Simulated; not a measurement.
A run. Input:

Input:
```yaml
crystal:
  lattice:
    - [0.0, 3.850959278, 3.850959278]
    - [3.850959278, 0.0, 3.850959278]
    - [3.850959278, 3.850959278, 0.0]
  atoms:
    - { symbol: La, position: [0.0, 0.0, 0.0] }
    - { symbol: La, position: [0.25, 0.25, 0.25] }
    - { symbol: Ir, position: [0.625, 0.625, 0.625] }
    - { symbol: Ir, position: [0.125, 0.625, 0.625] }
    - { symbol: Ir, position: [0.625, 0.625, 0.125] }
    - { symbol: Ir, position: [0.625, 0.125, 0.625] }
kpoints:
  mp_grid: { grid: [9, 9, 9] }
  band_path:
    path:
      - [[0.0, 0.0, 0.0], [0.5, 0.0, 0.5], [0.625, 0.25, 0.625]]  # Γ-X-U
      - [[0.375, 0.375, 0.75], [0.0, 0.0, 0.0], [0.5, 0.5, 0.5], [0.5, 0.25, 0.75], [0.5, 0.0, 0.5]]  # K-Γ-L-W-X
    npoints: 18
hamiltonian:
  xc: r2scan
  pseudopotentials: { kind: paw }
scf:
  n_extra_bands: 12
  convergence: { dr2_threshold: 0.0000000001 }
  occupations: { method: gaussian, width: 0.1 }
checkpoint: { write: metal.run }
output:
  forces: true
  stress: true
  eigenvalues: true
  cutoff_correction: 700 eV
  dos:
    e_range: [-15.0, 12.0]
    de: 0.05
    nscf_kmesh: { grid: [14, 14, 14] }
    projected: { site_lists: { cell: [Ir, La] } }
```

Output (shortened):

```
La: projections on atomic orbitals take those of the free atom [Kr 4d10] 4f0 5s2 5p6 5d1 6s2, of charge +0.00 (hamiltonian.pseudopotentials.projection_atoms) …
Pseudopotential: La, paw, valence charge 11
Pseudopotential: Ir, paw, valence charge 17
Functional definition: r2SCAN
Crystal: 6 atoms, lattice volume = 114.219 Å³
Basis set: ecut = 500 eV, 2891 PW (Γ), exchange–correlation on 160×160×160 points (64 copies of the dense FFT grid, shifted against one another)
Bands: 57, of which v1, the nominal top of the filled ones, is band 45 counted from 1 (44 counted from 0)
Symmetry: 48 space group operations
Space group: Fd-3m (ITA 227), of the structure as read, at distance tolerance 4.9e-5 Å
k-points: 35 of 729
SCF iter   1: F=—  HF=-60328.884030 eV  |F-HF|=—  |Δ(HF+E_count)|=         —  Δρ=2.29e-2  dr2=1.35e0  dr2_τ=2.58e-1  ethr=1.77e-3  ⟨swp⟩=8.1  Hψ=7899  notcnv=0  defer=5
preconditioner: auto → Kerker (q_TF=auto, 2.622 Å⁻¹)
SCF iter   2: F=—  HF=-60328.943457 eV  |F-HF|=—  |Δ(HF+E_count)|=   5.94e-2  Δρ=7.16e-3  dr2=1.42e-1  dr2_τ=3.33e-2  ethr=1.50e-3  ⟨swp⟩=3.4  Hψ=3053  notcnv=0  defer=209
SCF iter   3: F=—  HF=-60328.939246 eV  |F-HF|=—  |Δ(HF+E_count)|=   4.21e-3  Δρ=3.04e-3  dr2=1.96e-2  dr2_τ=6.66e-4  ethr=1.57e-4  ⟨swp⟩=2.9  Hψ=2503  notcnv=0  defer=209
SCF iter   4: F=—  HF=-60328.937468 eV  |F-HF|=—  |Δ(HF+E_count)|=   1.78e-3  Δρ=7.25e-4  dr2=8.27e-4  dr2_τ=2.57e-5  ethr=2.18e-5  ⟨swp⟩=2.6  Hψ=3163  notcnv=0  defer=209
SCF iter   5: F=—  HF=-60328.937534 eV  |F-HF|=—  |Δ(HF+E_count)|=   6.59e-5  Δρ=1.97e-4  dr2=7.40e-5  dr2_τ=6.55e-6  ethr=9.18e-7  ⟨swp⟩=2.0  Hψ=3064  notcnv=0  defer=209
SCF iter   6: F=—  HF=-60328.937536 eV  |F-HF|=—  |Δ(HF+E_count)|=   2.29e-6  Δρ=7.13e-5  dr2=1.27e-5  dr2_τ=8.57e-7  ethr=8.22e-8  ⟨swp⟩=2.0  Hψ=2896  notcnv=0  defer=209
SCF iter   7: F=—  HF=-60328.937538 eV  |F-HF|=—  |Δ(HF+E_count)|=   2.08e-6  Δρ=1.52e-5  dr2=3.20e-7  dr2_τ=4.45e-8  ethr=1.41e-8  ⟨swp⟩=2.0  Hψ=2493  notcnv=0  defer=209
SCF iter   8: F=—  HF=-60328.937535 eV  |F-HF|=—  |Δ(HF+E_count)|=   3.36e-6  Δρ=3.64e-6  dr2=1.38e-8  dr2_τ=9.36e-10  ethr=3.56e-10  ⟨swp⟩=2.0  Hψ=3056  notcnv=0  defer=209
SCF iter  10: F=-60328.937535 eV  HF=-60328.937535 eV  |F-HF|=1.46e-11  |Δ(HF+E_count)|=  4.37e-10  Δρ=1.18e-7  dr2=1.32e-11  dr2_τ=4.02e-13  ethr=1.00e-12  ⟨swp⟩=14.1  Hψ=10986  notcnv=0
SCF 1 converged in 10 iterations: F = -60328.937535 eV  dr2 = 1.32e-11
NSCF: frozen V_eff on 110 k-points
NSCF: frozen V_eff on 104 k-points
SCF converged after 10 iterations
Free energy (F): -60328.937535 eV
Harris-Foulkes:  -60328.937535 eV  (|F-HF|=1.46e-11)
Internal energy: -60328.927655 eV  (E = F + TS)
E sigma→0 (E₀):  -60328.932595 eV
Entropy (-TS):   -0.009880 eV (-1.647 meV/atom)
Estimated correction to a cutoff of 700 eV: -0.012637 eV
Fermi energy:    19.526726 eV
--- Per-component energies (eV) ---
  E_band       = -647.799313
  E_kinetic    = 2885.099171
  E_local      = -6911.582067  (includes V_loc(G=0)·N_el)
  E_nonlocal   = 490.254445
  E_hartree    = 2768.123464
  E_xc         = -1288.951294
  E_vxc        = -1659.852598  (∫ρ·V_xc dr)
  E_paw        = -47876.749696  (= ΣΔE_a)
  E_vpaw       = -1088.145648  (= ΣTr[D̂ρ^β])
  E_aug_tail   = -0.000051  (compensation charges beyond the density's cutoff)
  E_vtau       = 100.180660  (kinetic-family band-sum trace: ∫τ·v_τ [+ j·A + Jᵃ·Aᵃ] dr)
  E_ewald      = -10393.991077
  E_core_change = -1.130549  (= ΣΔE_core)
  E_smearing   = -0.009880  (= −TS)
  E_closure    =  0.000000  (closes the sum)
  Σ components = -60328.937535   (vs F -60328.937535, Δ=0.00e0)
  [band-id]    e_kinetic+e_local+e_nonlocal+2·e_hartree+e_vxc+e_vpaw+e_augmentation_tail+e_vtau = -647.799162   (vs E_band -647.799313, Δ=1.51e-4)
--- Forces (eV/Å), atoms counted from 1 ---
  atom   1  La     0.00000000     0.00000000     0.00000000
  atom   2  La     0.00000000     0.00000000     0.00000000
  atom   3  Ir     0.00000000     0.00000000     0.00000000
  atom   4  Ir     0.00000000     0.00000000     0.00000000
  atom   5  Ir     0.00000000     0.00000000     0.00000000
  atom   6  Ir     0.00000000     0.00000000     0.00000000
  max |Σ_I F_I| component: 4.63e-18 eV/Å
--- Stress (GPa, compression-positive) ---
        0.000054       0.000000       0.000000
        0.000000       0.000054       0.000000
        0.000000       0.000000       0.000054
  P = ⅓ Tr σ = 0.0001 GPa (0.001 kbar)
--- Band table (eV; the first three rows and the last of 35) ---
  k-point 0: bands = ["-74.1573", "-74.1085", "-74.1085", "-74.1085", "-31.0224", "-30.5921", "-30.5921", "-30.5921", "-30.4191", "-30.4191", "-30.2205", "-30.2205", "-30.2205", "-30.1771", "-30.1771", "-30.1771", "-13.8881", "-13.3892", "2.3058", "2.3058", …
  k-point 1: bands = ["-74.1562", "-74.1096", "-74.1085", "-74.1085", "-31.0093", "-30.5911", "-30.5865", "-30.5865", "-30.4160", "-30.4160", "-30.2358", "-30.2233", "-30.2233", "-30.1833", "-30.1833", "-30.1771", "-13.8763", "-13.4010", "2.2976", "2.2976", …
  k-point 2: bands = ["-74.1531", "-74.1126", "-74.1085", "-74.1085", "-30.9739", "-30.5879", "-30.5721", "-30.5721", "-30.4058", "-30.4058", "-30.2777", "-30.2367", "-30.2367", "-30.1953", "-30.1953", "-30.1771", "-13.8437", "-13.4336", "2.2782", "2.2782", …
  k-point 34: bands = ["-74.1362", "-74.1297", "-74.1085", "-74.1085", "-30.7808", "-30.7081", "-30.4856", "-30.4847", "-30.3939", "-30.3763", "-30.3419", "-30.3198", "-30.2708", "-30.2418", "-30.2286", "-30.2198", "-13.6703", "-13.6066", "2.0402", "2.0980", …
```

Cost: very roughly 2.1 core-minutes on shared cores.

The workflow started from a Materials Project entry (that database holds measured and hypothetical structures alike); the Crystallography Open Database files this formula in space group No. 227, but the cells were not matched. Its standing as an ambient phase is unchecked. The r²SCAN relaxation kept the symmetry of its start; its stability against distortions is not shown here. The run is not spin-polarised. Scalar-relativistic: spin–orbit coupling is off unless named, which matters more the heavier the elements.

Potentials: the later of the program's two PAW sets.

The program is a plane-wave DFT code.
